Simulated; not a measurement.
LuBi₂ClO₄: relaxation

Input:

```yaml
crystal:
  lattice:
    - [3.82851, 0.0, 0.0]
    - [0.0, 3.82851, 0.0]
    - [0.0, 0.0, 8.857149]
  atoms:
    - { symbol: Cl, position: [0.0, 0.0, 0.5] }
    - { symbol: Bi, position: [0.5, 0.5, 0.7197] }
    - { symbol: Bi, position: [0.5, 0.5, 0.2803] }
    - { symbol: O, position: [0.5, 0.0, 0.849] }
    - { symbol: O, position: [0.0, 0.5, 0.849] }
    - { symbol: O, position: [0.5, 0.0, 0.151] }
    - { symbol: O, position: [0.0, 0.5, 0.151] }
    - { symbol: Lu, position: [0.0, 0.0, 0.0] }
  symmetry: { tolerance: 0.0003 }
kpoints:
  mp_grid: { grid: [7, 7, 3], shift: [0, 0, 0] }
magnetization:
  spin_polarized: false
scf:
  occupations: { method: gaussian, width: 0.017 }
  lower_state_search: "off"
hamiltonian:
  pseudopotentials: { kind: paw }
  xc: r2scan
basis:
  ecutwfc: 500
  fft_grid_basis: typed
relax:
  max_steps: 40
  cell: { p_target: 5.0 }
  f_tol: 0.03
output:
  forces: true
  stress: true
  eigenvalues: true
  bader: true
  populations: true
  elf: true
  write_potential: true
  volumetric_format: npy
  dos:
    e_range: [-12, 8]
    de: 0.05
    projected: { site_lists: { Bi: [Bi], Cl: [Cl], Lu: [Lu], O: [O] } }
checkpoint:
  read: saved_state
```

The command:

```bash
dft run input.yaml --threads 2 --pin off --max-ram 2560MiB --backend cpu --events-out ev --progress --plain --runs-dir out
```

Origin of the cell: a known structure type with other elements, at an estimated volume, so it need not be a known compound.

The saved state is a converged single point of the same cell.

Steps («new basis» is an SCF on plane waves selected anew at the same cell):

```json
{"step": "1", "ΔH (meV/atom)": "0.0", "max force component (eV/Å)": "0.554", "P (GPa)": "-0.24", "volume (Å³)": "129.82", "SCF iterations": "6", "step was": "accepted"}
{"step": "2", "ΔH (meV/atom)": "-8.7", "max force component (eV/Å)": "0.173", "P (GPa)": "8.12", "volume (Å³)": "120.68", "SCF iterations": "8", "step was": "accepted"}
{"step": "3", "ΔH (meV/atom)": "-12.2", "max force component (eV/Å)": "0.134", "P (GPa)": "4.96", "volume (Å³)": "124.19", "SCF iterations": "8", "step was": "accepted"}
{"step": "4", "ΔH (meV/atom)": "-12.4", "max force component (eV/Å)": "0.063", "P (GPa)": "4.73", "volume (Å³)": "124.01", "SCF iterations": "7", "step was": "accepted"}
{"step": "5", "ΔH (meV/atom)": "-12.5", "max force component (eV/Å)": "0.011", "P (GPa)": "5.00", "volume (Å³)": "123.81", "SCF iterations": "5", "step was": "accepted"}
{"step": "6", "ΔH (meV/atom)": "-12.1", "max force component (eV/Å)": "0.010", "P (GPa)": "5.01", "volume (Å³)": "123.81", "SCF iterations": "7", "step was": "new basis"}
```

Before:

Space group P4/mmm (No. 123); the run's cell has a = 3.829 Å, b = 3.829 Å, c = 8.857 Å, α = 90.00°, β = 90.00°, γ = 90.00°. Shortest distances: Bi–O 2.23 Å, Lu–O 2.34 Å, O–O 2.67 Å, Bi–Cl 3.33 Å.

The relaxed structure.

Space group P4/mmm (No. 123); the run's cell has a = 3.788 Å, b = 3.788 Å, c = 8.629 Å, α = 90.00°, β = 90.00°, γ = 90.00°. Shortest distances: Bi–O 2.20 Å, Lu–O 2.32 Å, O–O 2.66 Å, Bi–Cl 3.26 Å, Cl–O 3.53 Å.

```
CELL_PARAMETERS angstrom
3.78807 0.00000 0.00000
0.00000 3.78807 0.00000
0.00000 0.00000 8.62852
ATOMIC_POSITIONS crystal
Cl 0.00000 0.00000 0.50000
Bi 0.50000 0.50000 0.71559
Bi 0.50000 0.50000 0.28441
O 0.50000 0.00000 0.84565
O 0.00000 0.50000 0.84565
O 0.50000 0.00000 0.15435
O 0.00000 0.50000 0.15435
Lu 0.00000 0.00000 0.00000
```

- Enthalpy lowered by: 12.1 meV/atom
- Volume change: -4.63 %
- Final pressure: 5.01 GPa
- Relaxation steps listed: 6
- Gap on the mesh: 1.86 eV

Caveats: no spin-orbit coupling, though heavy elements are present; the relaxation held the start's symmetry, so the end may be a saddle point.

The run took 120 s of wall time on 2 CPU thread(s) of a shared host, from a saved density.
